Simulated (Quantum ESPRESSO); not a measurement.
# Band energies of GaAl$_{3}$N$_{4}$

```
GaAl3N4
1.0
    4.40714     0.00000     0.00000
    0.00000     4.40714     0.00000
    0.00000     0.00000     4.40714
N Al Ga
4 3 1
Cartesian
  3.28188   3.28188   1.12526
  3.28188   1.12526   3.28188
  1.12526   1.12526   1.12526
  1.12526   3.28188   3.28188
  2.20357   2.20357   0.00000
  0.00000   2.20357   2.20357
  2.20357   0.00000   2.20357
  0.00000   0.00000   0.00000
```

norm-conserving PBE (stringent potentials; Quantum ESPRESSO, 114 Ry, without SOC); path ΓXMΓRX,MR; energies in eV from the valence-band maximum.

```
k (1/Å)  point  band 21  band 22  band 23  band 24  band 25  band 26  band 27  band 28
-------  -----  -------  -------  -------  -------  -------  -------  -------  -------
0.00         Γ    -1.97    -1.97     0.00     0.00     0.00     3.45     3.45     3.45
0.24              -1.87    -1.87    -0.61    -0.15    -0.15     3.77     4.04     4.04
0.48              -1.73    -1.56    -1.56    -0.54    -0.54     4.74     5.31     5.34
0.71         X    -2.63    -1.21    -1.21    -0.94    -0.94     5.62     5.65     6.15
0.95              -2.09    -1.41    -1.26    -0.89    -0.76     5.96     6.03     6.35
1.43         M    -2.54    -0.84    -0.56    -0.53    -0.53     7.33     7.57     7.57
1.59              -1.95    -1.03    -0.82    -0.77    -0.33     6.79     7.12     7.20
1.76              -1.41    -1.39    -1.22    -1.21    -0.16     5.93     6.31     6.36
1.93              -1.83    -1.81    -1.53    -0.73    -0.05     5.11     5.27     5.37
2.27              -2.01    -1.93    -0.40    -0.08     0.00     3.65     3.69     3.73
2.43         Γ    -1.97    -1.97     0.00     0.00     0.00     3.45     3.45     3.45
2.61              -1.92    -1.92    -0.47    -0.03    -0.03     3.68     3.73     3.73
2.79              -1.74    -1.74    -1.50    -0.10    -0.10     4.35     4.44     4.44
3.14              -1.27    -1.14    -1.14    -0.34    -0.34     5.82     6.38     6.41
3.32              -1.01    -0.84    -0.84    -0.42    -0.42     6.06     7.03     7.31
3.49              -0.69    -0.66    -0.66    -0.42    -0.42     5.79     7.03     7.25
3.67         R    -0.60    -0.60    -0.38    -0.38    -0.38     5.56     7.01     7.01
3.96              -0.84    -0.76    -0.73    -0.55    -0.50     6.08     7.07     7.44
4.10              -1.10    -0.87    -0.87    -0.74    -0.63     6.33     6.94     7.32
4.24              -1.49    -1.01    -1.00    -0.89    -0.75     6.28     6.58     6.79
4.39              -1.97    -1.13    -1.11    -0.96    -0.85     6.03     6.15     6.42
4.68         X    -2.63    -1.21    -1.21    -0.94    -0.94     5.62     5.65     6.15
4.68         M    -2.54    -0.84    -0.56    -0.53    -0.53     7.33     7.57     7.57
4.85              -2.16    -0.82    -0.56    -0.52    -0.52     7.09     7.65     7.65
5.03              -1.38    -0.79    -0.57    -0.48    -0.48     6.46     7.57     7.57
5.39         R    -0.60    -0.60    -0.38    -0.38    -0.38     5.56     7.01     7.01
```

The PBE gap is 3.45 eV and nearly direct: the edges lie at 83 % of the way from M to Γ and Γ, the smallest direct gap within 0.02 eV of it. Another valence extremum on the path lies within 0.02 eV, too close to call.

Spin-orbit splittings are left out.

Geometry relaxed with PBEsol.

The structure is a Materials Project entry; no match was found in the copy of COD used, and its stability was not checked.
